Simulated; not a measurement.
Input file for the unnamed code:

Unnamed-code input:
```yaml
crystal:
  lattice:
    - [3.5490182391, 0.0, 0.0]
    - [-1.7745091195, 3.0735399535, 0.0]
    - [0.0, 0.0, 5.4942205745]
  atoms:
    - { symbol: Y, position: [0.3333333333, 0.6666666667, 0.75] }
    - { symbol: Y, position: [0.6666666667, 0.3333333333, 0.25] }
kpoints:
  mp_grid: { grid: [13, 13, 8] }
basis: { xc_grid: 2 }
hamiltonian:
  xc: lda
  pseudopotentials: { kind: paw }
scf:
  occupations: { method: gaussian, width: 0.1 }
relax:
  f_tol: 0.01
  max_steps: 60
  cell: { stress_tol: 0.008 }
output: { eigenvalues: true }
```

Output (shortened):

```
Relaxation: its limit of steps is 60 (relax.max_steps)
Pseudopotentials: kind: paw
Pseudopotential: Y, paw, valence charge 11
Functional definition: SPW92
Crystal: 2 atoms, lattice volume = 59.931 Å³
Basis set: ecut = 420 eV, 1153 PW (Γ), exchange–correlation on 48×48×80 points (8 copies of the dense FFT grid, shifted against one another)
Bands: 15, of which v1, the nominal top of the filled ones, is band 11 counted from 1 (10 counted from 0)
Symmetry: 24 space group operations
Space group: P63/mmc (ITA 194), of the structure as read, at distance tolerance 3.9e-5 Å
k-points: 105 of 1352
PAW frozen core: Y, regenerated for the run's functional, and the local potential with it
Initial wavefunctions: pseudopotential atomic-orbital guess
Eigensolver: davidson
Functional: x = slater, c = lda
all-band conjugate gradients solve this SCF's bands
SCF 1 converged in 6 iterations: F = -7491.124088 eV  dr2 = 2.16e-8
relax step   1: F+E_penalty+E_count = -7491.12408796 eV  Δ(F+E_penalty+E_count) = +0.000e0 eV  max|allowed force component| = 3.469e-17 eV/Å  Δτ_max = 0.0000 Å  P = -0.049 GPa  Ω = 59.931 Å³  (6 SCF iters, dr2 threshold 1.00e-7 eV, accepted)
density extrapolation: transplant  |δρ|_rms = 9.557e-3 e/Å³  SAD shift = 1.311e-3 e/Å³
Crystal: 2 atoms, lattice volume = 59.860 Å³
Initial density: handed on by an earlier stage of this run
Initial wavefunctions: those handed on with the density
SCF 2 converged in 3 iterations: F = -7491.124184 eV  dr2 = 4.04e-9
relax step   2: F+E_penalty+E_count = -7491.12418384 eV  Δ(F+E_penalty+E_count) = -9.588e-5 eV  max|allowed force component| = 7.401e-17 eV/Å  Δτ_max = 0.0000 Å  P = -0.003 GPa  Ω = 59.860 Å³  energy of the carried Pulay correction = +1.195e-6 eV  (3 SCF …
density extrapolation: transplant  |δρ|_rms = 9.534e-3 e/Å³  SAD shift = 4.750e-4 e/Å³
Crystal: 2 atoms, lattice volume = 59.860 Å³
SCF 3 converged in 3 iterations: F = -7491.124191 eV  dr2 = 7.45e-10
relax step   3: F+E_penalty+E_count = -7491.12419106 eV  Δ(F+E_penalty+E_count) = -7.228e-6 eV  max|allowed force component| = 1.850e-17 eV/Å  Δτ_max = 0.0000 Å  P = -0.006 GPa  Ω = 59.860 Å³  energy of the carried Pulay correction = +1.210e-6 eV  (3 SCF …
density extrapolation: transplant  |δρ|_rms = 9.525e-3 e/Å³  SAD shift = 1.050e-4 e/Å³
Crystal: 2 atoms, lattice volume = 59.849 Å³
SCF 4 converged in 3 iterations: F = -7491.124191 eV  dr2 = 1.95e-11
relax step   4: F+E_penalty+E_count = -7491.12419139 eV  Δ(F+E_penalty+E_count) = -3.238e-7 eV  max|allowed force component| = 3.701e-17 eV/Å  Δτ_max = 0.0000 Å  P = +0.003 GPa  Ω = 59.849 Å³  energy of the carried Pulay correction = +1.388e-6 eV  (3 SCF …
Crystal: 2 atoms, lattice volume = 59.849 Å³
Initial wavefunctions: pseudopotential atomic-orbital guess (no wavefunctions were taken with the density)
SCF 5 converged in 4 iterations: F = -7491.124190 eV  dr2 = 2.03e-13
relax step   5: F+E_penalty+E_count = -7491.12418974 eV  Δ(F+E_penalty+E_count) = +1.651e-6 eV  max|allowed force component| = 2.544e-17 eV/Å  Δτ_max = 0.0000 Å  P = +0.003 GPa  Ω = 59.849 Å³  stress off target by 2.64e-3 GPa  SCF on the basis re-selected at …
SCF converged after 4 iterations
Stability not checked: this state was not tested for a lower state beside it, because too few of the mixer's solves of this state at the end of the SCF gave a …
Free energy (F): -7491.124190 eV
Harris-Foulkes:  -7491.124190 eV  (|F-HF|=1.82e-12)
Internal energy: -7491.108468 eV  (E = F + TS)
E sigma→0 (E₀):  -7491.116329 eV
Entropy (-TS):   -0.015722 eV (-7.861 meV/atom)
Fermi energy:    10.169749 eV
--- Per-component energies (eV) ---
  E_band       = -220.809110
  E_kinetic    = 612.717763
  E_local      = -1169.553901  (includes V_loc(G=0)·N_el)
  E_nonlocal   = 108.897435
  E_hartree    = 368.951817
  E_xc         = -343.489494
  E_vxc        = -397.179517  (∫ρ·V_xc dr)
  E_paw        = -5448.982013  (= ΣΔE_a)
  E_vpaw       = -113.594528  (= ΣTr[D̂ρ^β])
  E_aug_tail   = 0.000003  (compensation charges beyond the density's cutoff)
  E_ewald      = -1620.309249
  E_core_change = 0.659172  (= ΣΔE_core)
  E_smearing   = -0.015722  (= −TS)
  E_closure    =  0.000000  (closes the sum)
  Σ components = -7491.124190   (vs F -7491.124190, Δ=0.00e0)
--- Forces (eV/Å), atoms counted from 1 ---
  atom   1  Y      0.00000000     0.00000000     0.00000000
  atom   2  Y      0.00000000     0.00000000     0.00000000
  max |Σ_I F_I| component: 2.78e-17 eV/Å
--- Stress (GPa, compression-positive) ---
        0.002643       0.000000       0.000000
        0.000000       0.002643       0.000000
        0.000000       0.000000       0.002513
  P = ⅓ Tr σ = 0.0026 GPa (0.026 kbar)
  The stress holds the Pulay correction. Without it, at fixed plane waves, as pw.x and ABINIT print it: P = 0.0000 GPa
  The stress includes an estimate of the error left by incomplete SCF convergence (largest component 0.0000 GPa).
--- Band table (eV; the first three rows and the last of 105) ---
  k-point 0: bands = ["-32.1577", "-32.0417", "-12.6260", "-11.9709", "-11.9709", "-11.8440", "-11.8440", "-11.7892", "5.3928", "8.1677", "11.5022", "11.9272", "11.9272", "12.3590", "12.6238"]
  k-point 1: bands = ["-32.1534", "-32.0462", "-12.5963", "-11.9661", "-11.9661", "-11.8488", "-11.8488", "-11.8235", "5.5083", "8.1242", "11.3515", "11.8538", "11.8538", "12.2474", "12.5183"]
  k-point 2: bands = ["-32.1410", "-32.0589", "-12.5110", "-11.9525", "-11.9525", "-11.9201", "-11.8627", "-11.8627", "5.8412", "7.9411", "11.0824", "11.7509", "11.7509", "11.9459", "12.2756"]
  k-point 104: bands = ["-32.0420", "-32.0420", "-12.4614", "-12.4614", "-12.2424", "-12.2424", "-11.9287", "-11.9287", "9.4562", "9.4562", "10.0135", "10.0135", "10.7184", "10.7184", "13.0345"]
  band table: 15 of 15 bands, residual norms ≤ 1.0e-3 eV
--- Relaxed structure (4 steps of the walk, 4 accepted, 1 SCFs on fresh bases) ---
  F+E_penalty+E_count = -7491.12418974 eV   max|allowed force component| = 2.544e-17 eV/Å   (the final SCF, on the basis selected at the relaxed cell)
to start a new deck from the relaxed geometry:
  cell:  # Å, volume = 59.8490 Å³
    - [3.543260358697029, -2.882068411479374e-11, 0.0]
    - [-1.7716301793235552, 3.0685534828684005, 0.0]
    - [0.0, 0.0, 5.504531042715814]
  atoms:
    - { symbol: Y, position: [0.3333333333333333, 0.6666666666666666, 0.7500000000000001] }
    - { symbol: Y, position: [0.6666666666666666, 0.33333333333333326, 0.24999999999999997] }
```

Cost: about 18 core-seconds (a rough figure) on shared cores.

Space group P6_3/mmc (hcp (Mg type)). The LDA relaxation kept the symmetry of its start. The run is not spin-polarised. Spin–orbit coupling is left out wherever it is not named.

Potentials: the later of the program's two PAW sets.

The unnamed code is a plane-wave DFT program.
